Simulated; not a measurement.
SrF₂ (fluorite, Fm-3m) at seven volumes, plane-wave PAW r²SCAN, scaled uniformly. One row is withheld.

```csv
V (Å³/atom),P (GPa),gap on the k-mesh (eV)
14.724,8.72,8.14
15.209,5.31,7.95
15.695,2.43,7.77
16.180,0.00,7.60
16.666,-2.05,7.44
17.151,-3.78,7.29
17.636,?,?
```

Q: Fit the shown pressures and predict the withheld one.

A: P = (3/2)B₀(x^(7/2) − x^(5/2))[1 + (3/4)(B′ − 4)(x − 1)] with x = (V₀/V)^(2/3). Least squares on the six rows gives V₀ = 16.181 Å³/atom, B₀ = 74.3 GPa, B′ = 4.63. At V = 17.636, x = 0.9442 and P = -5.24 GPa. The run itself gave -5.25 GPa.

Q: Do the same for the gap.

A: A parabola in y = ln(V/V₀) gives E_g = 7.60 + (-5.5)y + (3)y² eV; at y = 0.0861 that is 7.15 eV. The run gave 7.14 eV.

The cell was relaxed with r²SCAN under the symmetry of its start; phonons on a q-mesh show no instability. Scalar-relativistic: spin–orbit coupling is off unless named, which matters more the heavier the elements.

Potentials: the later of the program's two PAW sets.
